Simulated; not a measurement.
A generated cell, not matched to a known phase here, of VN: P-6m2 (No. 187), hP2, AFLOW prototype AB_hP2_187_d_a (B_h, as in WC); a = 2.710 Å, b = 2.710 Å, c = 2.621 Å, α = 90.00°, β = 90.00°, γ = 120.00°; V 1a (0.000, 0.000, 0.000); N 1f (0.667, 0.333, 0.500). The numbers are results of PBEsol (plane waves to 420 eV, PAW, scalar-relativistic), not measurements. Element references, the lowest calculated here: V (Im-3m), N (Pa-3); gases are represented by their molecular solids.

### Question
Predict the formation energy of this P-6m2 form of VN from the elements from PBEsol.

### Answer
-1.37 eV/atom.

A lower structure of this composition may exist. Known forms of VN include space group No. 225.

Static energies, no anion corrections, no zero-point energy. Values are rounded to 0.01 eV/atom. Not shown to be the ambient phase of their composition (a lower form may be missing, and a cell relaxed within its start's symmetry can be a saddle point): VN (P-6m2). The compounds carry no spin polarisation.
